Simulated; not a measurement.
A generated cell, not matched to a known phase here, of ZnWO3: R-3, hexagonal axes (No. 148), hR10; a = 4.871 Å, b = 4.871 Å, c = 15.533 Å, α = 90.00°, β = 90.00°, γ = 120.00°; Zn 6c (0.000, 0.000, 0.352); W 6c (0.000, 0.000, 0.161); O 18f (0.320, 0.007, 0.248). These are PBEsol (plane waves to 420 eV, PAW, scalar-relativistic) values and carry that method's errors. Element references, the lowest calculated here: W (Im-3m), Zn (P6₃/mmc), O (C2/m, ferromagnetic, forced by one molecule a cell; α-O2 is antiferromagnetic); gases are represented by their molecular solids.

Q: Predict the formation energy of this R-3 form of ZnWO3 from the elements from PBEsol.

A: -1.62 eV/atom.

A lower structure of this composition may exist.

Static energies, no anion corrections, no zero-point energy. Values are rounded to 0.01 eV/atom. Not shown to be the ambient phase of their composition (a lower form may be missing, and a cell relaxed within its start's symmetry can be a saddle point): ZnWO3 (R-3). Spin-orbit coupling is missing from these energies, which matters for elements this heavy. The compounds carry no spin polarisation. The d or f electrons are treated with no Hubbard U.
